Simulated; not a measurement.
hypothetical Ag2S (anti-fluorite)

```
CELL_PARAMETERS angstrom
      0.00000     3.09564     3.09564
      3.09564     0.00000     3.09564
      3.09564     3.09564     0.00000
ATOMIC_POSITIONS crystal
  S  0.00000 0.00000 0.00000
  Ag 0.25000 0.25000 0.25000
  Ag 0.75000 0.75000 0.75000
```

The slice is a {100} plane (indices of the conventional cell) through the point (0.000, 0.000, 0.000) (fractional), spanned by u = [100] and v = [0 1 -1] in vectors of this cell: u (4.38 Å) and v (4.38 Å, at 90° to u). It covers one period; positions are fractions (u, v).

The numbers are results of r2SCAN (plane waves to 500 eV, PAW, scalar-relativistic), not measurements. k mesh 9×9×9. Near the nuclei the fields are pseudised (PAW); where an atom keeps semicore shells as valence, they peak there. Ag2S was placed on the fluorite prototype; in this space group it isn't among the measured cells at hand, so it is a hypothetical phase, unless it forms under other conditions; the measured ambient cells at hand have space group No. 14. Ag2S was relaxed with its symmetry unable to fall. At this level the bands of Ag2S touch or barely overlap.

Sketch the electron localisation function (ELF) on this plane as a map.


```
|xxxx%@@@%*=:..     ..:=*%@@@%xxx|
|xxxx@@@@%*=:..     ..:=*%@@@@xxx|
|xxx%@@@@#*-:..     ..:-*#@@@@%xx|
|%%@@@@@%#+-:..     ..:-+#%@@@@@%|
|@@@@@@%#*=:..       ..:=*#%@@@@@|
|@@@@@%%#+-:..       ..:-+#%%@@@@|
|@@@@%##+=:..         ..:=+##%@@@|
|%%%##*+=-:.           .:-=+*##%%|
|****+=-::..           ..::-=+***|
|===--::...             ...::--==|
|:::::...                 ...::::|
|.......                   ......|
|.....                       ....|
|.                               |
|                                |
|                                |
|                                |
|.                               |
|.....                       ....|
|.......                   ......|
|:::::...                 ...::::|
|===--::...             ...::--==|
|****+=-::..           ..::-=+***|
|%%%##*+=-:.           .:-=+*##%%|
|@@@@%##+=:..         ..:=+##%@@@|
|@@@@@%%#+-:..       ..:-+#%%@@@@|
|@@@@@@%#*=:..       ..:=*#%@@@@@|
|%%@@@@@%#+-:..     ..:-+#%@@@@@%|
|xxx%@@@@#*-:..     ..:-*#@@@@%xx|
|xxxx@@@@%*=:..     ..:=*%@@@@xxx|
|xxxx%@@@%*=:..     ..:=*%@@@%xxx|
|xxxx%@@@%*=:...   ...:=*%@@@%xxx|
```
Scale: ten equal steps from 0.01 (start of ' ') to 0.85 (end of '@'), in the order ' .:-=+*#%@'. Values: electron localisation function (ELF). The map has 32 points along u (one character each, u = 0 at the left) and 32 along v (v = 0 in the bottom row). Points within 0.5 Å of a nucleus are blanked (x), as the pseudised field means little there.
